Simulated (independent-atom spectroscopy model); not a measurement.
## X-ray reflectivity of WO₃ / La / GaAs

Calculated: specular X-ray reflectivity by Parratt recursion with Névot-Croce roughness and Henke factors; no beam divergence or background; θ is the grazing angle of incidence, not 2θ. Photon energy 6930.3 eV; layers from the top.

```tsv
layer	density (g/cm³)	thickness (nm)	roughness of its top (nm)
WO₃	6.39	1.89	0.35
La	5.46	31.9	0.21
GaAs	5.32	substrate	0.86
```

```
θ (°)  log₁₀ R
 0.08    -0.03
 0.11    -0.04
 0.14    -0.05
 0.17    -0.07
  0.2    -0.09
 0.23    -0.11
 0.26    -0.15
 0.29    -0.20
 0.32    -0.29
 0.35    -0.46
 0.38    -0.70
 0.41    -0.91
 0.44    -1.06
 0.47    -1.26
  0.5    -1.41
 0.53    -1.47
 0.56    -1.58
 0.59    -1.75
 0.62    -1.85
 0.65    -1.87
 0.68    -1.94
 0.71    -2.08
 0.74    -2.19
 0.77    -2.21
  0.8    -2.23
 0.83    -2.33
 0.86    -2.46
 0.89    -2.52
 0.92    -2.52
 0.95    -2.55
 0.98    -2.65
 1.01    -2.76
 1.04    -2.79
 1.07    -2.79
  1.1    -2.84
 1.13    -2.94
 1.16    -3.03
 1.19    -3.05
 1.22    -3.06
 1.25    -3.11
 1.28    -3.20
 1.31    -3.28
 1.34    -3.30
 1.37    -3.31
  1.4    -3.37
 1.43    -3.46
 1.46    -3.53
 1.49    -3.55
 1.52    -3.57
 1.55    -3.62
```

The reflectivity stays below one half from 0.35° on. Away from its ends the grid shows no minima deeper than 0.02 in log₁₀ R, and log₁₀ R is -3.6 at 1.55°.
